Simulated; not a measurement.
BaPdS$_{2}$:
```
CELL_PARAMETERS angstrom
      3.34709    -5.29197     0.00000
      3.34709     5.29197     0.00000
      0.00000     0.00000     5.58388
ATOMIC_POSITIONS crystal
  Ba 0.65074 0.34926 0.75000
  Ba 0.34926 0.65074 0.25000
  Pd 0.00000 0.00000 0.50000
  Pd 0.00000 0.00000 0.00000
  S  0.14263 0.33382 0.75000
  S  0.85737 0.66618 0.25000
  S  0.33382 0.14263 0.25000
  S  0.66618 0.85737 0.75000
```

Relaxed with PBEsol.

Problem. Give charges and volumes of the independent atoms from Bader basins, PBEsol (plane waves, PAW).

Solution. 

```csv
atom,Bader charge (e),Bader volume (Å³)
Ba1,+1.44,26.5
Pd3,+0.20,20.7
S5,-0.82,25.9
```

Space group Cmcm. The workflow started from a Materials Project entry (that database holds measured and hypothetical structures alike); the Crystallography Open Database copy checked does not list it. Whether it is the stable phase at ambient conditions was not checked. The cell was relaxed with PBEsol under the symmetry of its start; whether a distortion lowers the energy is not shown. The run is not spin-polarised. Scalar-relativistic: spin–orbit coupling is off unless named, which matters more the heavier the elements.

Potentials: the later of the program's two PAW sets.
